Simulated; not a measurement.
**GeAu and its competing phases**

Computed with an electronic-structure code, DFT PBE, scalar-relativistic, plane waves, PAW. Settings: cutoff 420 eV, Γ-centred meshes spaced at most about 0.3 Å⁻¹, and about 0.25 Å⁻¹ or finer for metals (2π included), Gaussian smearing. No spin polarisation.

Energies over the elements count from the elements' standard structures at the same level, with no fitted energy shifts.

Temperature and zero-point effects are left out. Spin–orbit coupling, which can matter for Au, is left out.

The competitors are the elements and 1 reference phase of this chemical system (from databases or known types: GeAu3), relaxed at the same level; other known phases may be missing.

The candidate was reached from: SiAu type. The sheet is periodic along a and b; c holds vacuum.

```xyz
2
Lattice="4.2600 0.0000 0.0000 -2.1300 3.6892 0.0000 0.0000 0.0000 23.8000" Properties=species:S:1:pos:R:3 pbc="T T F"
Ge    0.0000    2.4595    7.0000
Au    0.0000    0.0000    7.0000
```

Problem. Into what would it decompose?

Solution. Its formation energy is 0.608 eV/atom. The lowest competing mixture at this composition is this:

```csv
phase,space group,source,share of atoms,ΔE_f (eV/atom)
Ge,-,element,0.5000,-0.0031
Au,-,element,0.5000,-0.0026
```

The lowest database cells of Ge (-0.0031) and Au (-0.0026) lie slightly below the reference, hence the non-zero entries.

The mixture lies at -0.003 eV/atom, and the candidate lies 0.61 eV/atom above it. The rivals are bulk phases, so the margin includes the cost of making a free sheet.
